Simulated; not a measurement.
K$_{2}$HgO$_{2}$ (space group I4/mmm)

```yaml
crystal:
  lattice:
    - [-1.94514, 1.94514, 6.93242]
    - [1.94514, -1.94514, 6.93242]
    - [1.94514, 1.94514, -6.93242]
  atoms:
    - { symbol: K, position: [0.66948, 0.66948, 0.00000] }
    - { symbol: K, position: [0.33052, 0.33052, 0.00000] }
    - { symbol: Hg, position: [0.00000, 0.00000, 0.00000] }
    - { symbol: O, position: [0.85852, 0.85852, 0.00000] }
    - { symbol: O, position: [0.14148, 0.14148, 0.00000] }
```

In each cell atom 5 (O, nearest neighbour Hg at 1.962 Å; its periodic images, 3.9 Å or more away, move with it) moves by s·(0.707, 0.707, 0.000) (along Cartesian [110]), the rest being held.

Level of theory: PBEsol (plane waves to 420 eV, PAW, scalar-relativistic). k mesh 10×10×10 (Γ-centred), Fermi-Dirac smearing 0.05 eV. The energy includes the smearing's −TS. K2HgO2 was relaxed with its symmetry unable to fall. Spin-orbit coupling is left out, though Hg is heavy. ΔE is measured from the undisplaced structure.

The scan covers s from -0.590 to 0.590 Å in 11 points.

Problem. Is the energy the same for equal positive and negative displacements?

Solution. Even: the same for both signs. With its periodic images moving along, the atom's site symmetry in this cell is 4mm.

Problem. What is the energy change at s = 0.590 Å?

Solution. 530 meV/cell.

Problem. What force acts on the atom along the line at s = -0.590 Å?

Solution. 2.49 eV/Å.

Problem. What is the force constant k = d²E/ds² of this move at s = 0?

Solution. 1.92 eV/Å².

(A displaced cell: forces are minus the slopes of the energy, force constants its curvatures, and phonons follow from these.)
